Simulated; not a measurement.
IrF6:
Space group Pnma (No. 62); a = 9.3040 Å, b = 8.4966 Å, c = 4.9215 Å, α = β = γ = 90.00°

```csv
atom,site,symmetry,x,y,z
Ir,4c,.m.,0.1272,0.7500,0.4114
F,8d,1,0.0143,0.5965,0.2539
F,8d,1,0.2596,0.0966,0.0680
F,4c,.m.,0.4904,0.2500,0.2133
F,4c,.m.,0.2444,0.7500,0.1084
```
The run is spin-polarised.

Relaxed at zero pressure with r²SCAN+D4 in a plane-wave PAW code.

The volume is lowered by 3 % and shape and atoms relax at that volume. What pressure results, and how do the axes share the change?

0.4 GPa; a -1.0 %, b -1.0 %, c -1.0 %; the energy rises by less than 1 meV/atom.

The gap sampled on the k-mesh is 1.31 eV before. And after?

1.28 eV.

Give the new structure.


Space group Pnma (No. 62); a = 9.2076 Å, b = 8.4128 Å, c = 4.8719 Å, α = 90.00°, β = 90.00°, γ = 90.00°

```csv
atom,site,symmetry,x,y,z
Ir,4c,.m.,0.1270,0.7500,0.4115
F,8d,1,0.0129,0.5950,0.2525
F,8d,1,0.2586,0.0951,0.0695
F,4c,.m.,0.4917,0.2500,0.2164
F,4c,.m.,0.2453,0.7500,0.1054
```

The phase is kept; no other phase was compared at this pressure.

The workflow started from a Materials Project entry (that database holds measured and hypothetical structures alike); the Crystallography Open Database files this formula in space group No. 62, but the cells were not matched. Whether it is the stable phase at ambient conditions was not checked. The r²SCAN+D4 relaxation kept the symmetry of its start; whether a distortion lowers the energy is not shown. Spin order of both states: ferromagnetic, which is not the ground state: three antiferromagnetic orders, compared on a coarser mesh near the uncompressed structure, all came out slightly lower in energy, with gaps of 1.43 to 1.48 eV against 1.32 eV for the ferromagnetic order. The program gave a warning on the electronic state, which may not be the lowest. No Hubbard U is applied. Spin–orbit coupling is left out wherever it is not named.

Potentials: the later of the program's two PAW sets.
